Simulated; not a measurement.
**How far is this Zn2CdSeS2 from the hull?**

Computed with DFT PBE, scalar-relativistic, plane waves, PAW. All cells share a 420 eV cutoff and Γ-centred k meshes spaced at most about 0.3 Å⁻¹ (about 0.25 or finer for metals, 2π included). No spin polarisation.

Energies over the elements count from the elements' standard structures at the same level, with no fitted energy shifts.

Temperature and zero-point effects are left out. The reference forms of S and Se are held partly by dispersion forces, which this level lacks.

The competitors are the elements and 21 reference phases of this chemical system (from databases or known types, among them Cd2S, Cd2SeS, CdS, CdS2, CdSe, CdSe2, Zn2SeS, Zn3Cd), relaxed at the same level; other known phases may be missing.

The candidate was reached from: BaTi2As2O type (P4/mmm).

```
CELL_PARAMETERS angstrom
4.87425 0.00000 0.00000
0.00000 4.87425 0.00000
0.00000 0.00000 5.51214
ATOMIC_POSITIONS crystal
Zn 0.00000 0.50000 0.00000
Zn 0.50000 0.00000 0.00000
Cd 0.50000 0.50000 0.50000
Se 0.50000 0.50000 0.00000
S 0.00000 0.00000 0.25055
S 0.00000 0.00000 0.74945
```

Question: Into what would it decompose?

Answer: Its formation energy is 0.003 eV/atom. The lowest competing mixture at this composition is this:

```
phase      space group             source  share of atoms  ΔE_f (eV/atom)
 CdSe  F-43m (No. 216)  Materials Project          0.3333          -0.633
  ZnS  F-43m (No. 216)                COD          0.6667          -0.822
```

The mixture lies at -0.759 eV/atom, and the candidate lies 0.76 eV/atom above it. The candidate matches no cell in the subsets of the Crystallography Open Database and the Materials Project at hand. A phase this far over the hull is unlikely to be made.
